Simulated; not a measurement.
# zincblende-structured VSb

Computed with an electronic-structure code (plane waves, PAW, 420 eV cutoff): PBE, scalar-relativistic, collinear spin, Γ-centred 12×12×12 mesh, 0.05 eV Gaussian smearing; PAW files: the program's generated set soft_2.

```
V Sb
1.0
     0.00000    3.08898    3.08898
     3.08898    0.00000    3.08898
     3.08898    3.08898    0.00000
V Sb
1 1
Direct
  0.00000 0.00000 0.00000
  0.25000 0.25000 0.25000
```

This is a trial structure made by placing the elements on a prototype's sites, so it needn't be the stable form.

Magnetic state: ferromagnetic, site spin moments V 1.97; Sb -0.15 μB.

The run above is the reference. The same cell was run again with other input settings; several of them aren't fit for production, so the rows show the settings' effect and aren't properties of the material.

| keys changed | outcome | ΔE (meV/atom) | P (GPa) | gap on the mesh (eV) | cell moment (μB) | largest force component (eV/Å) | SCF iterations | rough core-seconds | new warnings |
| --- | --- | --- | --- | --- | --- | --- | --- | --- | --- |
| none (reference) | converged | 0.0 | 0.0 | 0.02 | 2.00 | 0.000 | – | – | – |
| hamiltonian.hubbard: {"sites": [{"species": "V", "l": "d", "u_eff": 2.0}], "double_counting": "amf"}; kpoints.mp_grid.grid: [12, 12, 12] → [4, 4, 4] | converged | – | 2.4 | 0.30 | 2.00 | 0.000 | 25 | 5 | – |
| scf.algorithm: "density_mixing" | converged | 0.0 | 0.0 | 0.02 | 2.00 | 0.000 | 12 | 24 | – |
| scf.convergence.dr2_threshold: 1e-06 | converged | 0.0 | 0.0 | 0.02 | 2.00 | 0.000 | 11 | 23 | force scf threshold loose; stress scf threshold loose |

These changes also left energy (to 0.1 meV/atom), pressure, gap, moment and forces as in the reference: scf.n_extra_bands: 2 | scf.convergence.dr2_threshold: 1e-11; scf.lower_state_search: "off".

ΔE is the energy with the smearing extrapolated to zero. It is left out where the change alters the Hamiltonian or the spin treatment. The varied runs start from atomic densities (corrected by the program's trained start where that serves), with the default search for lower states unless a row changes it, while the reference went on from a saved state, so a magnet may end in another state whatever the setting.

Q: What happens with these changes: basis.ecutwfc: 420 → "33.1 Ry"?

A: outcome converged, ΔE (meV/atom) -0.6, P (GPa) 0.0, gap on the mesh (eV) 0.02, cell moment (μB) 2.00, largest force component (eV/Å) 0.000, SCF iterations 12, rough core-seconds 28.

Q: What happens with these changes: hamiltonian.hubbard: {"sites": [{"species": "V", "l": "d", "u_eff": 3.0}], "double_counting": "amf"}?

A: outcome converged, P (GPa) 3.2, gap on the mesh (eV) 0.42, cell moment (μB) 2.00, largest force component (eV/Å) 0.000, SCF iterations 26, rough core-seconds 40.

2 further runs (cut off, refused for memory, with changed atoms or starts, or in doubt) are left out.

Of the reference: Scalar-relativistic only: spin–orbit splittings of the heavy atoms' levels are missing. The run wasn't fully tested for a lower electronic state. Site moments are of spin, integrated over atomic spheres. The moments were started parallel, and the real magnetic order may be another.

Hardware for the timed runs behind this: 2 threads of Arm Neoverse V2. The hosts were shared, and the program was a development build.
